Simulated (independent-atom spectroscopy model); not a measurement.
Simulated: angle-resolved photoelectron peak ratio of a uniform film on a substrate, with effective attenuation lengths from TPP-2M inelastic mean free paths (nominal band gaps) corrected for elastic scattering by the single-scattering albedo, Dirac-Hartree-Slater cross sections, magic-angle geometry in the dipole approximation. Angles are from the surface normal. Film Rh (11.29 g/cm³) on Si (2.33 g/cm³), photon energy 1486.7 eV, peaks Rh 3d5/2 (film) and Si 2s (substrate).

Attenuation lengths: 1.27 nm for the film peak in the film, 1.42 nm for the substrate peak in the film and 2.75 nm in the substrate.

**Question.** The model is R = R∞·[1 − exp(−d/(L_f cos θ))]/exp(−d/(L_s cos θ)), with L_f and L_s the lengths of the film and substrate peaks in the film, and R∞ = 5.263 the ratio of the two bulk signals. How thick is the film?

```tsv
emission angle (°)	film/substrate ratio
0	24.3
10	25.1
20	27.7
30	33.1
40	44.0
45	53.9
50	69.7
55	97.4
```

**Answer.** d = 2.4 nm. At normal emission 1 − exp(−d/L_f) = 0.848 and exp(−d/L_s) = 0.183, which gives R ≈ 24.3.
